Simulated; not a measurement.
La3Mg under several functionals and dispersion corrections (calculated)

Starting cell:

```yaml
crystal:
  lattice:
    - [3.76521, 0.00000, 0.00000]
    - [0.00000, 5.85529, 0.00000]
    - [0.00000, 0.00000, 6.07591]
  atoms:
    - { symbol: La, position: [0.00000, 0.00000, 0.99375] }
    - { symbol: La, position: [0.50000, 0.00000, 0.45552] }
    - { symbol: La, position: [0.50000, 0.50000, 0.86606] }
    - { symbol: Mg, position: [0.00000, 0.50000, 0.35134] }
```

Plane waves and PAW, scalar-relativistic (no spin–orbit coupling), 8×6×6 k-mesh. No spin polarisation. In the setting of the table the starting cell (space group Pmm2) has 3.765 × 5.855 × 6.076 Å. Each functional was followed to zero pressure with shape and atoms relaxed, then fitted over four more volumes within ±4 % of it.

Question: Order the functionals by equilibrium volume, smallest first.
A. BLYP + D3(BJ)
B. r2SCAN + rVV10
C. LDA

Answer: C (30.05 Å³/atom), A (30.50 Å³/atom), B (32.85 Å³/atom).

Question: What are the cells and stiffnesses?

Answer: 
```csv
functional,V0 (Å³/atom),cell,B0 (GPa),B′ from the pressures,gap on the mesh,cutoff (eV)
r2SCAN + rVV10,32.85,3.770 × 5.766 × 6.051 Å,29,–,zero (metallic on this mesh),500
LDA,30.05,3.605 × 5.665 × 5.888 Å,36,3.2,zero (metallic on this mesh),420
BLYP + D3(BJ),30.50,3.628 × 5.671 × 5.930 Å,35,3.3,zero (metallic on this mesh),420
```

The volumes span 9.3 %, from LDA to r2SCAN + rVV10, and the stiffness falls as the cell grows. B′ is left blank where a third-order fit to these five points leaves it in doubt. Of 5 runs of this kind 2 are left out: 2 are in doubt (a loose fit, a gap or moment that comes and goes along the fit, no cell at zero pressure, a state that may not be the lowest or a known fault).

Caveats: the structure was taken from the Materials Project database, whose cells are computed, and wasn't matched to a measured crystal.

Points behind the fit for r2SCAN + rVV10:

```csv
V (Å³/atom),E − Emin (meV/atom),P (GPa)
31.571,4.71,1.26
32.228,1.08,0.58
32.886,0.00,-0.03
33.544,1.31,-0.61
34.202,4.92,-1.15
```

Cost: 18 of the runs behind this (inputs of 4 atoms) took 17 s to 2 min of wall time each (median 26 s), on 4 threads of Arm Neoverse V1. Launch command: `dft run input.yaml --threads 4 --pin off --max-ram 6144MiB --backend cpu --events-out ev --progress --plain --runs-dir out`. The hosts were shared, so the times are rough. The program was a development build.
